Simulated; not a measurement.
## Property card for CrN

CrN:
```
CELL_PARAMETERS angstrom
      2.64694     0.00000     0.00000
     -1.32347     2.29231     0.00000
      0.00000     0.00000     2.56968
ATOMIC_POSITIONS crystal
  Cr 0.66667 0.33333 0.50000
  N  0.33333 0.66667 0.00000
```

Space group P-6m2 (No. 187); conventional cell a = b = 2.6469 Å, c = 2.5697 Å, α = β = 90.00°, γ = 120.00°.

Method: PBEsol in a plane-wave PAW code. Structure relaxed to zero pressure with the same functional. Other levels are named where they apply.

Cell and energy:

```yaml
volume_per_atom: 7.80 Å³
density: 7.03 g/cm³
Formation energy from the elements (no fitted shifts): -0.72 eV/atom
```

Electronic structure:

```yaml
electronic_character: metallic (no gap)
Density of states at the Fermi level: 0.71 states/eV per atom (mean over ±0.08 eV)
```

Magnetism:

```yaml
magnetic_order: non-magnetic (starting moments vanished)
```

Mechanics:

```yaml
Bulk modulus (Birch–Murnaghan fit): 3860 kbar
Pressure derivative B′: 4.4
Elastic constants (relaxed ions, GPa): C11 = 737, C12 = 185, C13 = 171, C33 = 1010, C44 = 197
mechanical_stability: stable (all eigenvalues of C positive)
hill_bulk_and_shear_moduli: 389 and 256 GPa
Young's modulus: 631 GPa
Poisson's ratio: 0.23
debye_temperature_from_the_elastic_constants: 1000 K
```

Phonons:

```yaml
highest_zone_centre_frequency: 607 cm⁻¹
zone_centre_stability: no imaginary mode at Γ
```

The workflow started from a Materials Project entry (that database holds measured and hypothetical structures alike); the Crystallography Open Database copy checked does not list it. COD files the formula under space group No. 225, so this cell is another polymorph or a model. Its standing as an ambient phase is unchecked. The cell was relaxed with PBEsol under the symmetry of its start. The workflow began spin-polarised and lost its moments. The cell computed holds one magnetic atom, so no antiferromagnetic order was within reach. As this level gives no gap, shear constants depend on the k-mesh and smearing (Fermi–Dirac, 0.1 eV here). As this level gives no gap, phonon frequencies hold no LO–TO term and depend on the k-mesh and smearing (Fermi–Dirac, 0.1 eV here). On the denser mesh and wider smearing of the elastic run this cell carries a stress of 0.7 GPa. The references are the lowest solids computed at this level, not always the standard phases (solids in place of the gases).

Potentials: the later of the program's two PAW sets.
